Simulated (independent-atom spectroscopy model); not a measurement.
# Te₂AuCl: neutron scattering length density

Material: Te₂AuCl, density 7.743 g/cm³ (from a cell in the Crystallography Open Database). Calculated from tabulated bound coherent scattering lengths (real part) and cross sections, with absorption scaled as 1/v; nuclear scattering only.

Wavelength 10 Å.

| Quantity | Value |
| --- | --- |
| Scattering length density | 2.76 × 10⁻⁶ Å⁻² |
| Absorption coefficient | 7.52 cm⁻¹ |
| Incoherent coefficient | 0.0565 cm⁻¹ |
| N × coherent cross section (no crystal structure) | 0.261 cm⁻¹ |
| 1/e length, absorption and incoherent | 1.32 mm |
| X-ray scattering length density at Cu Kα (rₑNΣf₁, Henke) | 52.9 × 10⁻⁶ Å⁻² |
